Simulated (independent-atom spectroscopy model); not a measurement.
# Simulated characterisation of CeInPd

Density 8.715 g/cm³ (from a cell in the Crystallography Open Database); formula mass 361 g/mol; mass fractions Ce 38.8 %, In 31.8 %, Pd 29.4 %.

**X-ray fluorescence.** Calculated with the Sherman equation for a thick sample under monochromatic light: primary fluorescence only, ideal detector. Only a fixed set of main lines is modelled (Kα, Kβ; from Sc Lℓ, Lη, Lα, Lβ1-4,6,15, Lγ1-3; from Gd Mα and Mβ, which are rough), and Siegbahn partners within 80 eV are merged at their weighted mean. Lines under 1 keV or 0.3 % are left out.

Conditions: 17.479 keV photons, incidence 45°, take-off 45° from the surface.

```csv
energy (keV),assignment,relative intensity,depth (μm)
2.503,Pd Lℓ,0.48,0.72
2.838,"Pd Lα1,2",17.4,0.96
2.905,In Lℓ,1.1,1.0
2.990,Pd Lβ1,7.2,1.1
3.062,"Pd Lβ3,4",4.1,1.2
3.112,In Lη,0.39,1.2
3.172,"Pd Lβ2,15",1.8,1.3
3.286,"In Lα1,2",26.3,0.95
3.329,Pd Lγ1,0.54,0.98
3.487,In Lβ1,10.7,0.94
3.553,"Pd Lγ2,3",0.60,0.98
3.559,"In Lβ3,4",5.8,0.99
3.714,"In Lβ2,15",3.1,1.0
3.922,In Lγ1,1.1,0.89
4.160,"In Lγ2,3",1.0,0.92
4.289,Ce Lℓ,2.9,0.93
4.730,Ce Lη,1.5,1.2
4.838,"Ce Lα1,2",100.0,1.2
5.263,Ce Lβ1,71.9,1.5
5.276,Ce Lβ4,15.3,1.5
5.363,Ce Lβ3,24.2,1.6
5.434,Ce Lβ6,1.2,1.6
5.613,"Ce Lβ2,15",23.1,1.8
6.054,Ce Lγ1,12.7,1.6
6.335,"Ce Lγ2,3",9.4,1.6
```

The depth is the 1/e sampling depth of each line in this geometry.

**Photoelectron survey.** Simulated without chemical shifts from Dirac-Slater cross sections, dipole angular factors and TPP-2M paths; analyser transmission is flat. The TPP-2M gap parameter is set to 0, which shortens the paths if the solid is an insulator. Listed are full shells bound by more than 14 eV, with kinetic energy above 150 eV and area above 1 % of the strongest (a doublet is listed only if both partners pass the cuts on binding and kinetic energy, and then whole if its stronger partner passes 1 %); Auger lines and the 2s levels of N, O and F are left out, and shallow levels are bands in real solids.

Conditions: photon energy 1486.7 eV, 54.7° between source and analyser.

```
binding energy (eV)  assignment  relative intensity
               16.9    In 4d5/2                 8.7
               17.0    Ce 5p3/2                 3.1
               17.7    In 4d3/2                 6.0
               19.8    Ce 5p1/2                 1.5
               37.8       Ce 5s                 1.6
               50.9    Pd 4p3/2                 7.9
               55.7    Pd 4p1/2                 4.1
               73.5       In 4p                15.4
               87.1       Pd 4s                 3.7
              109.0       Ce 4d                43.3
              122.9       In 4s                 4.6
              206.5    Ce 4p3/2                17.7
              223.2    Ce 4p1/2                 8.5
              291.0       Ce 4s                 6.9
              335.2    Pd 3d5/2                50.5
              340.5    Pd 3d3/2                34.8
              443.9    In 3d5/2                65.5
              451.4    In 3d3/2                45.1
              532.3    Pd 3p3/2                36.3
              559.9    Pd 3p1/2                17.8
              665.3    In 3p3/2                37.9
              671.6       Pd 3s                12.1
              703.2    In 3p1/2                18.0
              827.2       In 3s                11.6
              883.8    Ce 3d5/2               100.0
              902.4    Ce 3d3/2                67.7
             1187.0    Ce 3p3/2                27.2
             1274.0    Ce 3p1/2                10.0
```

**Electron-excited X-ray lines.** Simulated for a thin foil from relativistic binary-encounter-Bethe cross sections with tabulated yields, Coster-Kronig feeding and branching; no absorption or detector response. Only a fixed set of main lines is modelled (Kα, Kβ; from Sc Lℓ, Lη, Lα, Lβ1-4,6,15, Lγ1-3; from Gd Mα and Mβ, which are rough), and Siegbahn partners within 80 eV are merged at their weighted mean. Lines under 0.5 % are left out.

Conditions: 200 keV beam, spectrum up to 20 keV.

Peaks as energy (keV) (assignment, relative intensity): 2.503 (Pd Lℓ, 3.7), 2.660 (Pd Lη, 1.1), 2.838 (Pd Lα1,2, 100.0), 2.905 (In Lℓ, 3.6), 2.990 (Pd Lβ1, 37.1), 3.062 (Pd Lβ3,4, 8.6), 3.087 (Pd Lβ6, 0.69), 3.112 (In Lη, 1.1), 3.172 (Pd Lβ2,15, 8.1), 3.286 (In Lα1,2, 97.4), 3.329 (Pd Lγ1, 3.1), 3.487 (In Lβ1, 38.1), 3.553 (Pd Lγ2,3, 1.5), 3.559 (In Lβ3,4, 9.9), 3.608 (In Lβ6, 0.72), 3.714 (In Lβ2,15, 10.7), 3.922 (In Lγ1, 4.3), 4.160 (In Lγ2,3, 1.9), 4.289 (Ce Lℓ, 3.5), 4.730 (Ce Lη, 1.1), 4.838 (Ce Lα1,2, 90.2), 5.263 (Ce Lβ1, 39.9), 5.276 (Ce Lβ4, 6.1), 5.363 (Ce Lβ3, 9.2), 5.434 (Ce Lβ6, 0.80), 5.613 (Ce Lβ2,15, 14.6), 6.054 (Ce Lγ1, 6.6), 6.335 (Ce Lγ2,3, 3.6).

**Photon attenuation.** Mixture-rule values, computed from tabulated elemental coefficients (Elam et al. 2002): photoabsorption, coherent and incoherent scattering.

| hν (keV) | μ/ρ (cm²/g) | half-value layer (mm) | photo (%) | coherent (%) | incoherent (%) |
| --- | --- | --- | --- | --- | --- |
| 3.99 | 943.3 | 0.000843 | 99.4 | 0.6 | 0.0 |
| 7.11 | 378.5 | 0.00210 | 99.0 | 1.0 | 0.0 |
| 8.048 | 275.7 | 0.00288 | 98.8 | 1.2 | 0.0 |
| 20 | 24.36 | 0.0327 | 94.4 | 5.2 | 0.4 |
| 27.1 | 21.80 | 0.0365 | 95.7 | 3.9 | 0.5 |
| 50 | 11.78 | 0.0675 | 96.2 | 2.9 | 0.9 |
| 59.54 | 7.408 | 0.107 | 95.1 | 3.4 | 1.5 |
| 80 | 3.364 | 0.236 | 92.0 | 4.6 | 3.4 |
| 150 | 0.6743 | 1.18 | 76.9 | 7.5 | 15.6 |
| 661.7 | 0.07747 | 10.3 | 12.5 | 3.9 | 83.6 |
